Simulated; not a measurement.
## Data sheet: LiNbO₃ (DFT)

LiNbO₃:
```xyz
10
Lattice="2.5671 1.4821 4.6089 -2.5671 1.4821 4.6089 0.0000 -2.9642 4.6089" Properties=species:S:1:pos:R:3 pbc="T T T"
Li     0.0000     0.0000     9.7719
Li     0.0000     0.0000     2.8586
Nb     0.0000     0.0000    13.6758
Nb     0.0000     0.0000     6.7624
O      1.5643    -0.1596     8.1798
O     -0.6439     1.4346     8.1798
O     -0.9204    -1.2749     8.1798
O      1.0028     1.3225     5.8754
O      0.6439    -1.5297     5.8754
O     -1.6467     0.2072     5.8754
```

Space group R3c (No. 161); conventional cell a = 5.134 Å, b = 5.134 Å, c = 13.827 Å, α = 90.00°, β = 90.00°, γ = 120.00°.

Method: plane-wave PAW PBEsol. The cell and atoms are relaxed at this level. Other levels are named where they apply.

Cell and energy:

- Volume per atom: 10.52 Å³
- Density: 4.67 g/cm³
- Formation energy from the elements (no fitted shifts): -2.58 eV/atom

Electronic structure:

- Band gap: 3.51 eV (indirect)
- Valence-band maximum: off the standard path, at k = (0.135, 0.135, 0.146) in fractions of the reciprocal vectors
- Conduction-band minimum: off the standard path, at k = (-0.094, -0.094, 0.026) in fractions of the reciprocal vectors
- Smallest direct gap on the standard path: 3.54 eV
- Electron effective mass: 0.81, 1.8, 2.1 mₑ (principal values)
- HSE06 gap on the PBEsol cell: 4.99 eV
- Gap with spin–orbit coupling: 3.47 eV

Mechanics:

Bulk modulus (Birch–Murnaghan fit): 108 GPa
Pressure derivative B′: 5.6
Elastic constants (relaxed ions, GPa): C11 = 198, C12 = 59.9, C13 = 68.5, C14 = 9.6, C33 = 233, C44 = 58.1
Mechanical stability: stable (all eigenvalues of C positive)
Hill bulk and shear moduli: 113 and 64.8 GPa
Young's modulus: 163 GPa
Poisson's ratio: 0.26
Debye temperature from the elastic constants: 563 K
Piezoelectric stress constants (proper, relaxed ions, C/m²): e15 = e24 = -3.79, e16 = e21 = 2.59, e22 = -2.59, e31 = e32 = -0.34, e33 = -1.73

Dielectric response:

Electronic dielectric constant ε∞ (DFPT): 5.50 (xx = yy), 5.31 (zz)
Born charges (a third of the trace): Li +1.15, Nb +7.07, O -2.74 e
Largest static χ(2) component: 61 pm/V

The PBEsol relaxation kept the symmetry of its start. No spin polarisation was allowed. Signs of piezoelectric constants follow the polarity of the cell as given. The references are the lowest solids computed at this level, not always the standard phases (solids in place of the gases). Scalar-relativistic: spin–orbit coupling is off unless named, which matters more the heavier the elements.

Potentials: the earlier of the program's two PAW sets. The files were generated under PBE; for other functionals the program regenerates the frozen cores, and for LDA and PBEsol the local potential too.
